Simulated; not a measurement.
According to plane-wave PAW PBE, TaTe in the rock salt structure (Fm-3m) relaxes to a = 5.699 Å. Ta has 6 nearest neighbours from 2.85 Å (octahedral); Te has 6 nearest neighbours from 2.85 Å (octahedral). Its formation energy from the elements is 0.81 eV/atom, with no fitted shifts.

Electronic character: metallic (no gap). Gap from PBE with spin–orbit coupling: none (metallic).

An equation-of-state fit gives a bulk modulus of 105 GPa.

The start of the workflow was typed in or built on a structure type; neither database checked (COD, Materials Project) lists it. Whether it is the stable phase at ambient conditions was not checked. The PBE relaxation kept the symmetry of its start; whether a distortion lowers the energy is not shown. The run is not spin-polarised. Its formation energy is positive at this level, so the cell may be metastable or incomplete. With an odd number of electrons in the cell and no spin polarisation, the count alone makes it a metal. The references are the lowest solids computed at this level, not always the standard phases. Scalar-relativistic: spin–orbit coupling is off unless named, which matters more the heavier the elements.

Potentials: the earlier of the program's two PAW sets.
